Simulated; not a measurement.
Total density of states per atom from the unnamed program at the r²SCAN level (PAW), in 0.25 eV bins, energy from the Fermi level:

```
E (eV) | states/eV/atom
    -7.85 |  0.00
    -7.60 |  0.00
    -7.35 |  0.00
    -7.10 |  0.00
    -6.85 |  0.00
    -6.60 |  0.00
    -6.35 |  0.00
    -6.10 |  0.00
    -5.85 |  0.00
    -5.60 |  0.02
    -5.35 | # 0.17
    -5.10 | ### 0.54
    -4.85 | #### 0.59
    -4.60 | ### 0.55
    -4.35 | #### 0.59
    -4.10 | ##### 0.76
    -3.85 | ##### 0.85
    -3.60 | #### 0.63
    -3.35 | ###### 1.00
    -3.10 | ######## 1.35
    -2.85 | ######## 1.26
    -2.60 | ####### 1.12
    -2.35 | ### 0.51
    -2.10 | ##### 0.91
    -1.85 | ###### 1.02
    -1.60 | ######## 1.30
    -1.35 | ######## 1.41
    -1.10 | ####### 1.15
    -0.85 | ####### 1.16
    -0.60 | #### 0.66
    -0.35 | ###### 1.08
    -0.10 | #### 0.63
     0.15 | ### 0.55
     0.40 | #### 0.70
     0.65 | ######### 1.52
     0.90 | ###### 1.06
     1.15 | ########## 1.67
     1.40 | ############################## 5.01
     1.65 | ############# 2.15
     1.90 | ##### 0.80
     2.15 | ### 0.56
     2.40 | ###### 0.94
     2.65 | ### 0.46
```

Task: Which compound is it?
A) AlRu, CsCl type
B) Zr2Cd, I4/mmm (Zr on 4e, Cd on 2b)
C) CeGe2Ru2, I4/mmm (Ce on 2a, Ge on 4e, Ru on 4d)
D) GaGeTe, R-3m (Ga on 6c, Ge on 6c, Te on 6c)

Result: C, CeGe2Ru2, I4/mmm (Ce on 2a, Ge on 4e, Ru on 4d). Within 0.5 eV of the Fermi level: Ce 4f 40 %, Ru 4d 30 %, Ce 5d 14 %, Ge 4p 10 %. Projections are on Löwdin-orthogonalised atomic valence shells; empty p or d shells of many metals are not among them.

The first step of the workflow began from a Materials Project structure, measured or hypothetical; the Crystallography Open Database copy checked does not list it. Its standing as an ambient phase is unchecked. Symmetry was held in the r²SCAN relaxation; its stability against distortions is not shown here. The final state is ferromagnetic, the only order run, not a proven ground state. Caveat: open 4f shells can settle in a state that is not the lowest. Other orbital occupations within this spin state were not tried. No Hubbard U is applied. Spin–orbit coupling is left out wherever it is not named.

Potentials: the later of the program's two PAW sets.
